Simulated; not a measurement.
LaH₂ (fluorite, Fm-3m) at seven volumes, PBE in a plane-wave PAW code, scaled uniformly. One row is withheld.

| V (Å³/atom) | P (GPa) |
|---|---|
| 13.757 | 6.95 |
| 14.210 | 4.30 |
| 14.664 | 2.00 |
| 15.117 | 0.00 |
| 15.571 | ? |
| 16.024 | -3.25 |
| 16.478 | -4.56 |

### Question
Fit the shown pressures and predict the withheld one.

### Answer
P = (3/2)B₀(x^(7/2) − x^(5/2))[1 + (3/4)(B′ − 4)(x − 1)] with x = (V₀/V)^(2/3). Least squares on the six rows gives V₀ = 15.117 Å³/atom, B₀ = 62.0 GPa, B′ = 3.67. At V = 15.571, x = 0.9805 and P = -1.74 GPa. The run itself gave -1.74 GPa.

The workflow started from an entry of the Crystallography Open Database (COD). Its standing as an ambient phase is unchecked. Symmetry was held in the PBE relaxation; whether a distortion lowers the energy is not shown. Spin–orbit coupling is left out wherever it is not named.

Potentials: the later of the program's two PAW sets.
